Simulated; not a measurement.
This DyAgB4F16 structure is the end of a relaxation. The cell was found from a structure generator's guess, not taken from experiment.

Level of theory: DFT PBE, scalar-relativistic, plane waves, PAW, and for the lanthanide a 4f-in-core norm-conserving potential. Cutoff 630 eV, Γ-centred mesh, Gaussian smearing, no spin polarisation.

```cif
data_structure
_symmetry_space_group_name_H-M 'P 1'
_symmetry_Int_Tables_number 1
_cell_length_a 7.0450
_cell_length_b 5.2649
_cell_length_c 10.0092
_cell_angle_alpha 90.000
_cell_angle_beta 109.516
_cell_angle_gamma 90.000
_cell_volume 349.92
loop_
_atom_site_label
_atom_site_type_symbol
_atom_site_fract_x
_atom_site_fract_y
_atom_site_fract_z
_atom_site_occupancy
Dy1 Dy 0.00000 0.90845 0.00000 1
Ag1 Ag 0.00000 0.55589 0.50000 1
B1 B 0.15808 0.02084 0.71207 1
B2 B 0.20082 0.47899 0.19102 1
B3 B 0.79918 0.47899 0.80898 1
B4 B 0.84192 0.02084 0.28793 1
F1 F 0.27756 0.82749 0.69232 1
F2 F 0.18243 0.02719 0.86901 1
F3 F 0.95344 0.97230 0.64276 1
F4 F 0.21482 0.25937 0.68010 1
F5 F 0.28535 0.46966 0.33254 1
F6 F 0.99173 0.55965 0.14429 1
F7 F 0.20285 0.23461 0.12563 1
F8 F 0.28763 0.66771 0.12402 1
F9 F 0.79715 0.23461 0.87437 1
F10 F 0.71237 0.66771 0.87598 1
F11 F 0.71466 0.46966 0.66746 1
F12 F 0.00827 0.55965 0.85571 1
F13 F 0.04656 0.97230 0.35724 1
F14 F 0.78518 0.25937 0.31990 1
F15 F 0.72244 0.82749 0.30768 1
F16 F 0.81757 0.02719 0.13099 1
```

The zero of energy is the elements' standard structures at the same level (F₂ as a molecule); no fitted shifts are applied.

Problem. What space group does it have?

Solution. P2 (No. 3). Conventional cell: a = 7.045 Å, b = 5.265 Å, c = 10.009 Å, β = 109.5°. Around Dy lie 8 F at 2.21–2.36 Å and 2 B at 2.99 Å; Ag is surrounded by 2 F at 2.48 Å, 4 F at 2.66–2.70 Å and 2 F at 3.05 Å; B on its first site is surrounded by 3 F at 1.38–1.40 Å and 1 F at 1.52 Å; F on its first site is surrounded by 1 B at 1.38 Å, 3 F at 2.30–2.34 Å and 1 Ag at 2.66 Å; 8 more sites not described.

Problem. What is its formation energy per atom?

Solution. −2.910 eV/atom. It lies below the elements, which doesn't yet make it stable against other compounds or structures.

Problem. Is it a metal?

Solution. No, the gap on the 4×4×4 mesh is 4.15 eV.

The last run used a 4×4×4 mesh for its 22-atom cell and Gaussian smearing of 0.02 eV. Weakly bound directions are ill-defined at this level, which has no dispersion term. Kohn–Sham gaps at this level usually fall short of measured ones. A later test with randomly moved atoms came back to the same energy, though modes that don't fit the test's cell weren't probed.

The lanthanide is trivalent by construction, without f bands, f moments or other valences. The reference runs of the other elements, and any phases without the lanthanide, used 420 eV, which shifts energies against them by under 10 meV/atom. The lanthanide's reference is the lowest of its hcp, dhcp and fcc cells.

Wall time of the runs with 22 atoms in the input, where recorded: PBE single point, 8.9 s; PBE cell relaxation, 31 s. They ran on 8 threads of Intel Xeon 6975P-C (Granite Rapids). Launch command: `dft run input.yaml --threads 8 --pin off --max-ram 28672MiB --backend cpu --events-out ev --progress --plain --runs-dir out`. This isn't a like-for-like benchmark. The hosts were shared with other jobs. The program was a development build.
